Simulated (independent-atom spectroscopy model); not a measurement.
Calculated: angle-resolved photoelectron peak ratio of a uniform film on a substrate, with effective attenuation lengths from TPP-2M inelastic mean free paths (nominal band gaps) corrected for elastic scattering by the single-scattering albedo, Dirac-Hartree-Slater cross sections, magic-angle geometry in the dipole approximation. Angles are from the surface normal. Film SiC (2.94 g/cm³) on InP (4.81 g/cm³), photon energy 1486.7 eV, peaks C 1s (film) and In 3d5/2 (substrate).

Attenuation lengths: 2.38 nm for the film peak in the film, 2.11 nm for the substrate peak in the film and 1.98 nm in the substrate.

Question: The model is R = R∞·[1 − exp(−d/(L_f cos θ))]/exp(−d/(L_s cos θ)), with L_f and L_s the lengths of the film and substrate peaks in the film, and R∞ = 0.2022 the ratio of the two bulk signals. How thick is the film?

| emission angle (°) | film/substrate ratio |
| --- | --- |
| 0 | 0.110 |
| 10 | 0.112 |
| 20 | 0.119 |
| 30 | 0.133 |
| 40 | 0.157 |
| 45 | 0.175 |
| 50 | 0.200 |
| 55 | 0.237 |

Answer: d = 0.99 nm. At normal emission 1 − exp(−d/L_f) = 0.340 and exp(−d/L_s) = 0.625, which gives R ≈ 0.110.
